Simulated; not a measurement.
Li2S (anti-fluorite), relaxed and computed with several functionals (plane waves, PAW).

```
functional  a (Å)  gap (eV)  B₀ by P(V) fit (GPa)
----------  -----  --------  --------------------
r²SCAN      5.690      3.87                  42.3
PBEsol      5.654      3.20                  42.1
PBE         5.706      3.39                  40.7
LDA         5.567      3.12                  46.1
HSE06       5.673      4.33                  43.0
```

All cells were relaxed under the symmetry of their starts (and spin orders); stability against distortions was not tested throughout.

Potentials: the later of the program's two PAW sets.

The program is a plane-wave DFT code.
